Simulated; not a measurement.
MgSiN2:
```cif
data_Mg4N8Si4
_chemical_formula_sum 'N8 Si4 Mg4'
_space_group_name_H-M_alt 'Pna21'
_space_group_IT_number 33
_space_group_name_Hall 'P 2c -2n'
_cell_length_a 5.27600
_cell_length_b 6.47172
_cell_length_c 4.99385
_cell_angle_alpha 90.000
_cell_angle_beta 90.000
_cell_angle_gamma 90.000
loop_
_atom_site_label
_atom_site_type_symbol
_atom_site_symmetry_multiplicity
_atom_site_Wyckoff_symbol
_atom_site_fract_x
_atom_site_fract_y
_atom_site_fract_z
_atom_site_occupancy
N1 N 4 a 0.04833 0.09561 0.34697 1
N2 N 4 a 0.10886 0.65546 0.40985 1
Si1 Si 4 a 0.07021 0.12549 0.99946 1
Mg1 Mg 4 a 0.41595 0.12275 0.48772 1
```

Relaxed at zero pressure with plane-wave PAW PBEsol.

Q: The volume is raised by 3 % and shape and atoms relax at that volume. What pressure results, and how do the axes share the change?

A: -4.9 GPa; a 1.0 %, b 0.8 %, c 1.1 %; the energy rises by 5 meV/atom.

Q: The gap sampled on the k-mesh is 4.06 eV before. And after?

A: 3.80 eV.

Q: Give the new structure.

A: 
Space group Pna2₁ (No. 33); a = 5.3308 Å, b = 6.5258 Å, c = 5.0487 Å, α = 90.00°, β = 90.00°, γ = 90.00°

| atom | site | symmetry | x | y | z |
|---|---|---|---|---|---|
| N | 4a | 1 | 0.0477 | 0.0946 | 0.3455 |
| N | 4a | 1 | 0.1105 | 0.6564 | 0.4110 |
| Si | 4a | 1 | 0.0695 | 0.1254 | 0.9996 |
| Mg | 4a | 1 | 0.4147 | 0.1229 | 0.4878 |

The phase is kept; no other phase was compared at this pressure.

Space group Pna2_1. The cell was relaxed with PBEsol under the symmetry of its start; of distortions, only those at the zone centre were tested.

Potentials: the later of the program's two PAW sets.
